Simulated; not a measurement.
One crystal and one scan (energy against volume) at two levels, PBEsol (plane waves to 420 eV, PAW, scalar-relativistic) and PBE (plane waves to 420 eV, PAW, scalar-relativistic), each from its own relaxed cell and on its own mesh. The cell shown is that of PBEsol.

hypothetical Ag (diamond)

```xyz
2
Lattice="0.0000 3.0191 3.0191 3.0191 0.0000 3.0191 3.0191 3.0191 0.0000" Properties=species:S:1:pos:R:3 pbc="T T T"
Ag     4.5287     4.5287     4.5287
Ag     3.0191     3.0191     3.0191
```

Equation-of-state scan: isotropic scaling of the cell above, V₀ being its volume. Symmetry pins the atoms to their sites.

E stands for the smeared free energy. Ag was placed on the diamond prototype; in this space group it isn't among the measured cells at hand, so it is a hypothetical phase, unless it forms under other conditions; the measured ambient cells at hand have space group No. 225. Ag was relaxed with its symmetry unable to fall. Percentages come from the unrounded values. Both scans cover V/V₀ from 0.940 to 1.060.

Results of PBEsol:

Lattice constant a (Å): 6.038
Pressure at the smallest volume (GPa): 3.1
Energy cost of the largest compression (meV/atom): 15
Energy cost of the largest expansion (meV/atom): 11
Bulk modulus B₀ (third-order Birch-Murnaghan fit) (GPa): 41.6
Pressure for 5 % compression (fit) (GPa): 2.5

What does PBE give for the same quantities?


```json
[
 {"quantity": "Lattice constant a (Å)", "PBE": "6.218", "PBEsol − PBE": "-0.180 (-2.9 %)"},
 {"quantity": "Pressure at the smallest volume (GPa)", "PBE": "2.2", "PBEsol − PBE": "+0.9 (+37 %)"},
 {"quantity": "Energy cost of the largest compression (meV/atom)", "PBE": "12", "PBEsol − PBE": "+3"},
 {"quantity": "Energy cost of the largest expansion (meV/atom)", "PBE": "9", "PBEsol − PBE": "+2"},
 {"quantity": "Bulk modulus B₀ (third-order Birch-Murnaghan fit) (GPa)", "PBE": "30.2", "PBEsol − PBE": "+11.4 (+38 %)"},
 {"quantity": "Pressure for 5 % compression (fit) (GPa)", "PBE": "1.8", "PBEsol − PBE": "+0.7"}
]
```

PBEsol gives the higher value for: pressure at the smallest volume; energy cost of the largest compression; energy cost of the largest expansion; bulk modulus B₀; pressure for 5 % compression. PBEsol gives the lower value for: lattice constant a. Neither level is exact: the differences show how much the result hangs on the functional.

(A scan under strain: stresses follow from slopes of the energy per volume, elastic moduli from its curvatures.)
